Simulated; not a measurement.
A starting guess for ZnS:

```
CELL_PARAMETERS angstrom
      3.69932     0.00000     0.00000
     -1.84966     3.20371     0.00000
      0.00000     0.00000     5.15595
ATOMIC_POSITIONS crystal
  Zn 0.00000 0.00000 0.00000
  Zn 0.00000 0.00000 0.50000
  S  0.33333 0.66667 0.25000
  S  0.66667 0.33333 0.75000
```

Task: What pressure does plane-wave PAW r²SCAN find here?

Result: 9.1 GPa.

Task: Cell and atoms are relaxed under the start's symmetry. What changes?

Result: The volume grows by 7.4 % and the energy changes by -132 meV/atom; space group P6_3/mmc. Structure at the end of this first relaxation, on a coarse k-mesh:
```
CELL_PARAMETERS angstrom
      3.59003     0.00000     0.00000
     -1.79501     3.10906     0.00000
      0.00000     0.00000     5.87807
ATOMIC_POSITIONS crystal
  Zn 0.00000 0.00000 0.00000
  Zn 0.00000 0.00000 0.50000
  S  0.33333 0.66667 0.25000
  S  0.66667 0.33333 0.75000
```

The start of the workflow was typed in or built on a structure type; neither database checked (COD, Materials Project) lists it. It is not the phase usual at ambient conditions (space group No. 186, 216). The r²SCAN relaxation kept the symmetry of its start; whether a distortion lowers the energy is not shown.

Potentials: the later of the program's two PAW sets.
